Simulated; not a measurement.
An input:

Input:
```yaml
crystal:
  lattice:
    - [5.5107436551, 0.0, 0.0]
    - [0.0, 5.5107436551, 0.0]
    - [0.0, 0.0, 3.2764202618]
  atoms:
    - { symbol: Mg, position: [0.3205260611, 0.6794739389, 0.0] }
    - { symbol: Mg, position: [0.6794739389, 0.3205260611, 0.0] }
    - { symbol: Mg, position: [0.8205260611, 0.8205260611, 0.5] }
    - { symbol: Mg, position: [0.1794739389, 0.1794739389, 0.5] }
    - { symbol: O, position: [0.316565308, 0.316565308, 0.0] }
    - { symbol: O, position: [0.683434692, 0.683434692, 0.0] }
    - { symbol: O, position: [0.183434692, 0.816565308, 0.5] }
    - { symbol: O, position: [0.816565308, 0.183434692, 0.5] }
kpoints:
  mp_grid: { grid: [3, 3, 5] }
hamiltonian:
  xc: hse06
  pseudopotentials: { paw: { folder: ./paw }, kind: paw }
scf:
  n_extra_bands: 8
  occupations: { method: fixed }
output:
  eigenvalues: true
  eigenstates:
    e_range: [-9.0, 13.0]
    kpoints:
      - [-0.083333, -0.083333, 0.0]  # VBM
      - [0.0, 0.0, 0.0]  # CBM
      - [0.0, 0.0, 0.0]  # GAMMA
      - [0.0, 0.0, 0.5]  # Z
      - [0.5, 0.5, 0.0]  # M
      - [0.5, 0.5, 0.5]  # A
      - [0.0, 0.5, 0.5]  # R
      - [0.0, 0.5, 0.0]  # X
```

Task: How many symmetry operations and irreducible k-points will the run report?

Result: 16 operations, 9 of 45 k-points.

Task: With a cutoff of 420 eV, how many plane waves at Γ?

Result: 1935.

It took around 100 core-seconds (rough) on shared server cores.

The points marked VBM and CBM come from a semilocal run.

Space group P4_2/mnm. The start of the workflow was typed in or built on a structure type; neither database checked (COD, Materials Project) lists it. It is not the phase usual at ambient conditions (space group No. 225). The cell was relaxed with PBEsol under the symmetry of its start; whether a distortion lowers the energy is not shown.

Potentials: the earlier of the program's two PAW sets. The files were generated under PBE; for other functionals the program regenerates the frozen cores, and for LDA and PBEsol the local potential too.

The program is a plane-wave DFT code.
